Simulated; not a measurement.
Level of theory: DFT PBE, scalar-relativistic, plane waves, PAW. All cells share a 420 eV cutoff and Γ-centred k meshes spaced at most about 0.3 Å⁻¹ (about 0.25 or finer for metals, 2π included). No spin polarisation.

The zero of energy is the elements' standard structures at the same level; no fitted shifts are applied.

All energies are static (0 K, no zero-point motion). The reference form of C is held partly by dispersion forces, which this level lacks.

The competitors are the elements and 10 reference phases of this chemical system (from databases or known types, among them Ti2C, Ti3C2, Ti8C5, TiC, Zr10C9, ZrC, ZrTi, ZrTi2), relaxed at the same level; other known phases may be missing.

Task: Suggest a crystal containing Zr, Ti and C that lies within 0.1 eV/atom of the hull of database phases or under it, and is metallic.

Result: Zr3TiC4, space group P4/mmm (No. 123), at -0.795 eV/atom against the elements, with no gap on its mesh. Zr on a site of symmetry 4mm is surrounded by 6 C at 2.24–2.37 Å and 4 Ti at 3.23 Å; Zr on a site of symmetry 4/mmm is surrounded by 6 C at 2.32–2.40 Å; Ti is surrounded by 6 C at 2.22–2.32 Å and 8 Zr at 3.23 Å; C on a site of symmetry 4/mmm has 2 Zr at 2.24 Å and 4 Ti at 2.32 Å; 2 more sites not described.

```xyz
8
Lattice="3.2796 0.0000 0.0000 0.0000 3.2796 0.0000 0.0000 0.0000 9.2330" Properties=species:S:1:pos:R:3 pbc="T T T"
Zr    0.0000    0.0000    2.2424
Zr    1.6398    1.6398    4.6165
Zr    0.0000    0.0000    6.9906
Ti    1.6398    1.6398    0.0000
C     0.0000    0.0000    0.0000
C     1.6398    1.6398    2.2192
C     0.0000    0.0000    4.6165
C     1.6398    1.6398    7.0138
```

The lowest competing mixture:

```json
{"phase": "TiC", "space group": "Fm-3m (No. 225)", "source": "textbook type", "share of atoms": "0.2500", "ΔE_f (eV/atom)": "-0.831"}
{"phase": "ZrC", "space group": "Fm-3m (No. 225)", "source": "textbook type", "share of atoms": "0.7500", "ΔE_f (eV/atom)": "-0.858"}
```

The candidate lies 56 meV/atom above it. The candidate matches no cell in the subsets of the Crystallography Open Database and the Materials Project at hand. It is metastable at best. Whether it is a true minimum wasn't tested by phonons. Other answers may fit too; this one was computed.
